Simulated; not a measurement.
With PBE (plane waves, PAW), LaS in the rock salt structure (Fm-3m) relaxes to a = 5.882 Å. La has 6 nearest neighbours from 2.94 Å (octahedral); S has 6 nearest neighbours from 2.94 Å (octahedral). Its formation energy from the elements is -2.17 eV/atom, with no fitted shifts.

Electronic character: metallic (no gap).

The workflow started from a Materials Project entry (that database holds measured and hypothetical structures alike); the Crystallography Open Database files this formula in space group No. 225, but the cells were not matched. Its standing as an ambient phase is unchecked. The cell was relaxed with PBE under the symmetry of its start; its stability against distortions is not shown here. With an odd number of electrons in the cell and no spin polarisation, the count alone makes it a metal. The references are the lowest solids computed at this level, not always the standard phases. Spin–orbit coupling is left out wherever it is not named.

Potentials: the earlier of the program's two PAW sets.
